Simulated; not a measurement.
## GaAg3: what symmetry allows forces and stress to be

```yaml
crystal:
  lattice:
    - [2.94233, 0.00000, 0.00000]
    - [-1.47117, 2.54813, 0.00000]
    - [0.00000, 0.00000, 9.40348]
  atoms:
    - { symbol: Ga, position: [0.66667, 0.33333, 0.00172] }
    - { symbol: Ag, position: [0.66667, 0.33333, 0.49471] }
    - { symbol: Ag, position: [0.33333, 0.66667, 0.24544] }
    - { symbol: Ag, position: [0.33333, 0.66667, 0.75812] }
```

Method: DFT PBEsol, scalar-relativistic, plane waves, PAW.

Cutoff 420 eV; k points 18×18×6 on the computed 4-atom cell (Γ-centred); Gaussian smearing, width 0.10 eV; no spin polarisation.

This distorted cell has space group P3m1, with 6 operations.

Without a calculation: in which directions can each atom feel a force?

A force must be left unchanged by every operation that keeps its atom in place, so it lies in the space that those operations leave fixed. Atoms that the group maps onto each other feel forces of one size.
| atom | site symmetry | operations at the site | equivalent to atom | allowed force (Cartesian) |
| --- | --- | --- | --- | --- |
| Ga1 | 3m. | 6 | 1 | along (0.00, 0.00, 1.00) |
| Ag2 | 3m. | 6 | 2 | along (0.00, 0.00, 1.00) |
| Ag3 | 3m. | 6 | 3 | along (0.00, 0.00, 1.00) |
| Ag4 | 3m. | 6 | 4 | along (0.00, 0.00, 1.00) |

That leaves 4 independent force components of 12, tied by 1 condition that the forces sum to zero, so 3 remain. A relaxation in this cell that keeps the symmetry moves the atoms in these directions alone.

And the stress tensor?

It must be invariant under the point group, which leaves 2 independent components: yz, xz, xy vanish; xx = yy.

Do the computed values obey this?

Yes. Forces (eV/Å):
```
Ga1  0.000  0.000 -0.019
Ag2  0.000  0.000  0.280
Ag3  0.000  0.000 -0.158
Ag4  0.000  0.000 -0.103
```

Stress (GPa, compression positive, xx yy zz yz xz xy): -5.51 -5.51 -6.69 0.00 0.00 0.00. The program imposes the same operations on density, forces and stress, so this confirms the analysis and is no independent test of the calculation.

Time and hardware: the PBEsol single point behind this (4 atoms in its input) took 43 s on one thread (processor not recorded). The program was a development build.
